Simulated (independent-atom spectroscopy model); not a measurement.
**X-ray reflectivity of InSb / Bi₂Se₃ / PbS / HfN / SrTiO₃**

Model calculation of the specular X-ray reflectivity by Parratt recursion with Névot-Croce roughness and Henke factors; no beam divergence or background; θ is the grazing angle of incidence, not 2θ. Photon energy 8047.8 eV; layers from the top.

```
 layer  density (g/cm³)  thickness (nm)  roughness of its top (nm)
  InSb             5.06            47.4                       0.15
Bi₂Se₃             5.82              41                       0.68
   PbS             6.56            4.22                        0.7
   HfN            13.69            3.36                       0.58
SrTiO₃             5.12       substrate                       0.45
```

(θ (°), log₁₀ R): (0.060, -0.02), (0.070, -0.02), (0.080, -0.03), (0.090, -0.03), (0.100, -0.03), (0.110, -0.04), (0.120, -0.04), (0.130, -0.04), (0.140, -0.05), (0.150, -0.05), (0.160, -0.06), (0.170, -0.06), (0.180, -0.07), (0.190, -0.07), (0.200, -0.08), (0.210, -0.09), (0.220, -0.10), (0.230, -0.11), (0.240, -0.12), (0.250, -0.14), (0.260, -0.15), (0.270, -0.18), (0.280, -0.22), (0.290, -0.28), (0.300, -0.38), (0.310, -0.51), (0.320, -0.66), (0.330, -0.81), (0.340, -0.88), (0.350, -0.98), (0.360, -1.09), (0.370, -1.09), (0.380, -1.41), (0.390, -1.24), (0.400, -1.24), (0.410, -1.67), (0.420, -1.40), (0.430, -1.35), (0.440, -1.95), (0.450, -1.70)

The reflectivity stays below one half from 0.3° on. Away from its ends the grid shows 3 minima deeper than 0.02 in log₁₀ R, and log₁₀ R is -1.7 at 0.45°.
